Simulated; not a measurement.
Li₂CeP₂:
```
CELL_PARAMETERS angstrom
      4.15187     0.00000     0.00000
     -2.07594     3.59563     0.00000
      0.00000     0.00000     6.65645
ATOMIC_POSITIONS crystal
  Li 0.66667 0.33333 0.37877
  Li 0.33333 0.66667 0.62123
  Ce 0.00000 0.00000 0.00000
  P  0.66667 0.33333 0.76872
  P  0.33333 0.66667 0.23128
```

x, y and z are the axes in which the lattice vectors are written.

Give the high-frequency dielectric tensor and the Born effective charge tensors of the independent atoms from DFPT, plane-wave PAW r²SCAN.


ε∞:
```
14.0  0.00  0.00
0.00  14.0  0.00
0.00  0.00  8.69
```
Z* of atom 1 (Li), rows: field, columns: displacement, in e:
```
0.79  0.00  0.00
0.00  0.79  0.00
0.00  0.00  1.46
```
Z* of atom 3 (Ce), rows: field, columns: displacement, in e:
```
5.83  0.00  0.00
0.00  5.83  0.00
0.00  0.00  1.88
```
Z* of atom 4 (P), rows: field, columns: displacement, in e:
```
-3.70   0.00   0.00
 0.00  -3.70   0.00
 0.00   0.00  -2.40
```

Static charges for comparison (Bader): Li1 +0.87, Ce3 +1.71, P4 -1.72 e. Born charges measure polarisation by displacement and can exceed these by far.

Space group P-3m1. The first step of the workflow began from a Materials Project structure, measured or hypothetical; the Crystallography Open Database copy checked does not list it. Its standing as an ambient phase is unchecked. Symmetry was held in the r²SCAN relaxation; of distortions, only those at the zone centre were tested. No spin polarisation was allowed. The 4f shell is in the valence. No Hubbard U is applied. Spin–orbit coupling is left out wherever it is not named.

Potentials: the later of the program's two PAW sets.
